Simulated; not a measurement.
Mg₂O (R-3m), relaxed with PBE+D3(BJ) (plane waves, PAW): a = 3.033 Å, b = 3.033 Å, c = 14.920 Å, α = 90.00°, β = 90.00°, γ = 120.00°.

| Item | Value |
|---|---|
| ΔH_f (eV/atom) | -1.62 |

**Question.** The same phase is relaxed and computed with r²SCAN+D4 in the same code. What are the cell and these values now?

**Answer.** a = 3.035 Å, b = 3.035 Å, c = 14.986 Å, α = 90.00°, β = 90.00°, γ = 120.00°.

- ΔH_f (eV/atom) = -1.69

Typed or built starts, not in the databases checked: Mg2O, R-3m (Mg on 6c, O on 3a). All cells were relaxed under the symmetry of their starts (and spin orders); stability against distortions was not tested throughout.

Potentials: the earlier of the program's two PAW sets. The files were generated under PBE; for other functionals the program regenerates the frozen cores, and for LDA and PBEsol the local potential too.

The program is a plane-wave DFT code.

Formation energies count from the lowest solids of the elements computed at the same level, not from gases.
